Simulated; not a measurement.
## PaIr3 (AuCu3-type structure)

Computed with an electronic-structure code (plane waves, PAW, 420 eV cutoff): PBEsol, scalar-relativistic, collinear spin, 8×8×8 k-mesh, Gaussian smearing of 0.05 eV; PAW files: the program's generated set soft_2.

```
CELL_PARAMETERS angstrom
4.03747 0.00000 0.00000
0.00000 4.03747 0.00000
0.00000 0.00000 4.03747
ATOMIC_POSITIONS crystal
Pa 0.00000 0.00000 0.00000
Ir 0.00000 0.50000 0.50000
Ir 0.50000 0.50000 0.00000
Ir 0.50000 0.00000 0.50000
```

The start was a prototype's sites filled with these elements; the Crystallography Open Database holds the compound in this structure.

Magnetic state: non-magnetic, site spin moments none.

Path: Γ–X–M–Γ–R–X | R–M, with Γ = (0.000, 0.000, 0.000), X = (0.000, 0.500, 0.000), M = (0.500, 0.500, 0.000), R = (0.500, 0.500, 0.500) in reciprocal vectors of the calculation's cell.

Task: Is it a metal or an insulator, and if it has a gap, where are the band edges on this path?

Result: A metal: bands cross the Fermi level.

Bands as a text map, energy in eV from the Fermi level (dashes), each leg drawn with the same width, + spin up, o spin down, # both:
```
  4.86 |##    #  #   ##    ###            #    #   ##
  4.57 |# ##   ##       # ## #             #         
  4.29 |   ##       #         # #  #    #            
  4.00 | #   #           #  # #      #        ####   
  3.71 |    # ####   # ## #        #####  ####    #  
  3.43 |          #    # # #   # ## ######  ##     # 
  3.14 |  #  #     ######  #   ## ##  ###     ##  ###
  2.86 |   #      ## #  ###      # # #  #     # ###  
  2.57 |    # #  ####  #  #              #           
  2.29 |     ######     #       ## ###   ####### #   
  2.00 |     ##############    ####   ######   ######
  1.71 |  #####   ###   ####  #####   ###      ###   
  1.43 |###  #       ###  #############     #########
  1.14 |########           ####    # #     #  #      
  0.86 |##      #           ###### ###    # ####     
  0.57 |###      #         # #    ###### #  ### #    
  0.29 |  #               # # ##     #  #     ##     
  0.00 |--##------#------###--#----#------------#----
 -0.29 |    ####                #      #   #   # #   
 -0.57 |## #    ## #    ######## #    #   #          
 -0.86 |  ###     # #  ### #   #                # #  
 -1.14 |   #       # ##   ##      #     ##        ###
 -1.43 |    ##   ## #  ## #    ##   #  # #  ##   #   
 -1.71 |     ####    # # #       # # #  # ##  #    # 
 -2.00 |     ######## ####       #     #####      ###
 -2.29 |    ###  ##########     ########### #########
 -2.57 |####   ## # #   # ####### ######## ########  
 -2.86 | ##   #   ## ####  ## ##  ## #####    #### ##
        Γ      X      M      Γ      R      XR       M
```

No spin–orbit coupling, a notable omission for heavy elements. The starting moments died out; a magnetic state reached from other starts isn't excluded.

The run behind this (4 atoms in its input, 2 SCF iterations) took 21 s of wall time on 4 threads (processor not recorded). The program was a development build.
